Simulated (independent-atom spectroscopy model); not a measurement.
## Microprobe k-ratios of AlAs

Material: AlAs, density 3.76 g/cm³ (nominal value). Simulated microprobe data: single-scattering Monte Carlo (8000 tracks, Dirac elastic cross sections, Joy-Luo stopping), k-ratios against notional pure-element standards, absorption on the way out, no fluorescence or Coster-Kronig feeding. H to Be give no line.

Input settings:

```yaml
task: "epma"
elements: ["Al", "As"]
counts: [1, 1]
density: 3.76   # g/cm^3
beam_energy: 25.0   # keV
take_off_angle: 40   # deg
```

Beam 25 keV at normal incidence, take-off angle 40°.

| line | mass share (%) | k-ratio | k / mass fraction | escaping fraction | mean depth (nm) |
| --- | --- | --- | --- | --- | --- |
| Al Kα | 26.5 | 0.0707 | 0.27 | 0.18 | 1200 |
| As Lα | 73.5 | 0.753 | 1.02 | 0.54 | 1200 |

Run: 1.1 s of CPU time on 1 thread of Intel(R) Xeon(R) Processor @ 2.60GHz (shared host), peak memory 0.87 GiB. The time includes the standards where they had not yet been cached.
